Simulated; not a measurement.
KYTe2:
```
CELL_PARAMETERS angstrom
      2.24899     1.29845     8.24159
     -2.24899     1.29845     8.24159
      0.00000    -2.59691     8.24159
ATOMIC_POSITIONS crystal
  K  0.50000 0.50000 0.50000
  Y  0.00000 0.00000 0.00000
  Te 0.26388 0.26388 0.26388
  Te 0.73612 0.73612 0.73612
```

Relaxed with PBE. Special points in fractions of this cell's reciprocal vectors: Γ (0.000, 0.000, 0.000); T (0.500, 0.500, 0.500); H2 (0.817, 0.183, 0.500); H0 (0.500, -0.183, 0.183); L (0.500, 0.000, 0.000); S0 (0.342, -0.342, 0.000); S2 (0.658, 0.000, 0.342); F (0.500, 0.000, 0.500).

Q: List the band energies nearest the valence-band maximum at these points for PBE (plane waves, PAW).

A: In eV from the valence-band maximum; about four levels below and three above (degenerate sets whole), none deeper than 8.9 eV; points with the same levels are listed once.

```tsv
k	below	above
Γ	-1.50 -1.50 -0.42 0.00 0.00	2.17 2.17 2.23
T	-1.46 -1.46 -1.39 -0.12 -0.12	2.19 2.19 2.38
H2	-2.28 -1.59 -1.41 -1.37	2.38 2.87 3.09
L	-1.62 -1.40 -1.40 -0.98	1.60 3.23 3.27
S0	-2.32 -1.58 -1.43 -1.38	2.39 2.95 3.02
F	-1.54 -1.43 -1.10 -0.93	1.33 3.16 3.26
```

Space group R-3m. The first step of the workflow began from a Materials Project structure, measured or hypothetical; the Crystallography Open Database copy checked does not list it. Whether it is the stable phase at ambient conditions was not checked. The PBE relaxation kept the symmetry of its start; whether a distortion lowers the energy is not shown. No spin polarisation was allowed. Spin–orbit coupling is left out wherever it is not named.

Potentials: the later of the program's two PAW sets.
